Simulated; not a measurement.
Relaxed YN (rock salt):

```
YN
1.0
    0.00000     4.90584     4.90584
    2.45292     2.45292     4.90584
    2.45292     2.45292     0.00000
Y N
2 2
Direct
  0.00000   0.50000   0.50000
  0.50000   0.50000   0.50000
  0.00000   0.00000   0.00000
  0.50000   0.00000   0.00000
```

A phonon eigenvector at X = (0.5, 0.5, 0.0) is frozen into this cell: atom i moves by Q times the vector below, so Q is the largest atomic displacement, in Å. The cell is held. (q is in reciprocal vectors of the primitive cell; the cell shown is doubled to hold the pattern.)

```json
[
 {"atom": "Y1", "x": "0.000", "y": "0.000", "z": "-1.000"},
 {"atom": "Y2", "x": "0.000", "y": "0.000", "z": "1.000"},
 {"atom": "N3", "x": "0.000", "y": "0.000", "z": "0.611"},
 {"atom": "N4", "x": "0.000", "y": "0.000", "z": "-0.611"}
]
```

Method: PBE (plane waves to 420 eV, PAW, scalar-relativistic). k mesh 12×12×12 (Γ-centred), Fermi-Dirac smearing 0.05 eV. Energies are smeared free energies. The relaxation of YN began in Pnma and ended in this group. YN is run without spin polarisation. YN was relaxed with its symmetry unable to fall. ΔE is measured from the undisplaced structure.

```json
[
 {"Q (Å)": "-0.1000", "ΔE (meV/cell)": "176.8"},
 {"Q (Å)": "-0.0833", "ΔE (meV/cell)": "121.2"},
 {"Q (Å)": "-0.0667", "ΔE (meV/cell)": "76.8"},
 {"Q (Å)": "-0.0500", "ΔE (meV/cell)": "42.8"},
 {"Q (Å)": "-0.0333", "ΔE (meV/cell)": "withheld"},
 {"Q (Å)": "-0.0167", "ΔE (meV/cell)": "4.7"},
 {"Q (Å)": "0.0000", "ΔE (meV/cell)": "0.0"},
 {"Q (Å)": "0.0167", "ΔE (meV/cell)": "4.7"},
 {"Q (Å)": "0.0333", "ΔE (meV/cell)": "withheld"},
 {"Q (Å)": "0.0500", "ΔE (meV/cell)": "42.8"},
 {"Q (Å)": "0.0667", "ΔE (meV/cell)": "76.8"},
 {"Q (Å)": "0.0833", "ΔE (meV/cell)": "121.2"},
 {"Q (Å)": "0.1000", "ΔE (meV/cell)": "176.8"}
]
```

**Question.** Fit an even polynomial form (powers 2, 4) to the given rows and predict ΔE at Q = 0.0333.

**Answer.** Least squares on the 11 given rows: ΔE = (16940)·Q² + (73880)·Q⁴, in meV/cell with Q in Å; root-mean-square residual 0.05 meV/cell. At 0.0333 the fit gives 18.9 meV/cell; the calculation gives 18.9 meV/cell, the same to the digits shown. The quadratic term alone would give 18.8 meV/cell.

(For displaced atoms, the force is minus the slope of the energy, and its curvature is a force constant, which sets phonon frequencies.)
